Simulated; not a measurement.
FeO (rock salt), relaxed and computed with several functionals (plane waves, PAW).

```tsv
functional	a (Å)	spin order and moments (μB)
PBEsol	…	…
HSE06	4.253	ferromagnetic; net 2.00 per atom; largest site about 3.7
PBE	4.309	ferromagnetic; net 2.00 per atom; largest site about 3.6
r²SCAN	4.264	ferromagnetic; net 2.00 per atom; largest site about 3.6
```

Complete the blanks.


- PBEsol, a (Å): 4.246
- PBEsol, spin order and moments (μB): ferromagnetic; net 2.00 per atom; largest site about 3.6

Spin orders computed, not proven ground states: FeO, rock salt with PBEsol ferromagnetic; FeO, rock salt with HSE06 ferromagnetic; FeO, rock salt with PBE ferromagnetic; FeO, rock salt with r²SCAN ferromagnetic. All cells were relaxed under the symmetry of their starts (and spin orders); stability against distortions was not tested throughout. Real FeO is antiferromagnetic at low temperature; the ferromagnetic order here is that of the two-atom cell. No Hubbard U is applied.

Potentials: the later of the program's two PAW sets.

The program is a plane-wave DFT code.
